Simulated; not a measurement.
**How far is this Ti₄C₃ from the hull?**

All numbers below come from DFT PBE, scalar-relativistic, plane waves, PAW. All cells share a 420 eV cutoff and Γ-centred k meshes spaced about 0.3 Å⁻¹ or finer (0.25 for metals, 2π included). No spin polarisation.

Formation energies are uncorrected and refer to the elements' standard structures at the same level.

Temperature and zero-point effects are left out. The k mesh leaves some 4 meV/atom of noise in the energy of each metallic cell. The reference form of C is held partly by dispersion forces, which this level lacks.

The competitors are the elements and 4 reference phases of this chemical system (from databases or known types: Ti2C, Ti3C2, Ti8C5, TiC), relaxed at the same level; other known phases may be missing.

The candidate was reached from: a cell proposed by chemical analogy.

Space group R-3m:H (No. 166). a = 3.095 Å, b = 3.095 Å, c = 29.335 Å, α = 90.00°, β = 90.00°, γ = 120.00°
```tsv
atom	site	symmetry	x	y	z
Ti	6c	3m	0.3333	0.6667	0.7889
Ti	6c	3m	0.6667	0.3333	0.9594
C	6c	3m	0.0000	0.0000	0.7532
C	3a	-3m	0.0000	0.0000	0.0000
```

The lowest competing mixture at this composition:

```tsv
phase	space group	source	share of atoms	ΔE_f (eV/atom)
TiC	Fm-3m (No. 225)	textbook type	0.3810	-0.831
Ti8C5	R-3m (No. 166)	Materials Project	0.6190	-0.744
```

Q: What are the hull's energy here, the candidate's formation energy and its margin?

A: The hull lies at -0.777 eV/atom, the weighted sum of the last column. The candidate has -0.762 eV/atom, which is 15 meV/atom above it. The candidate matches no cell in the subsets of the Crystallography Open Database and the Materials Project at hand. That margin is within the range where metastable phases are often made. Phonons aren't part of this comparison.
